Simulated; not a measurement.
**NiC: computed property card**

NiC (rock salt, Fm-3m), a = b = c = 4.0421 Å, α = β = γ = 90.00°; the cell used has 2 atoms.

Space group Fm-3m (No. 225), rock salt; conventional cell a = 4.0421 Å, b = 4.0421 Å, c = 4.0421 Å, α = 90.00°, β = 90.00°, γ = 90.00°.

Method: plane-wave PAW r²SCAN. Geometry: relaxed at this level of theory. Other levels are named where they apply.

### Cell and energy

```json
{
 "volume_per_atom": "8.26 Å³",
 "density": "7.11 g/cm³",
 "Formation energy from the elements (no fitted shifts)": "99 kJ/mol-atom"
}
```

### Electronic structure

```json
{
 "electronic_character": "metallic (no gap)",
 "Density of states at the Fermi level": "0.50 states/eV per atom (mean over ±0.08 eV)"
}
```

### Magnetism

```json
{
 "magnetic_order": "non-magnetic (starting moments vanished)"
}
```

### Mechanics

```json
{
 "Bulk modulus (Birch–Murnaghan fit)": "278 GPa",
 "Pressure derivative B′": "4.4",
 "Elastic constants (relaxed ions, GPa)": "C11 = 371, C12 = 230, C44 = 68.1",
 "mechanical_stability": "stable (all eigenvalues of C positive)",
 "hill_bulk_and_shear_moduli": "277 and 69.0 GPa",
 "Young's modulus": "191 GPa",
 "Poisson's ratio": "0.38",
 "debye_temperature_from_the_elastic_constants": "518 K"
}
```

The start of the workflow was typed in or built on a structure type; neither database checked (COD, Materials Project) lists it. It is a hypothetical compound here. The r²SCAN relaxation kept the symmetry of its start; whether a distortion lowers the energy is not shown. The workflow began spin-polarised and lost its moments. The cell computed holds one magnetic atom, so no antiferromagnetic order was within reach. Its formation energy is strongly positive at this level, so it is unstable against decomposition into nickel and carbon; whether it could persist as a metastable phase is not shown. As this level gives no gap, shear constants depend on the k-mesh and smearing (Fermi–Dirac, 0.1 eV here). On the denser mesh and wider smearing of the elastic run this cell carries a stress of 0.3 GPa. The references are the lowest solids computed at this level, not always the standard phases.

Potentials: the earlier of the program's two PAW sets. The files were generated under PBE; for other functionals the program regenerates the frozen cores, and for LDA and PBEsol the local potential too.
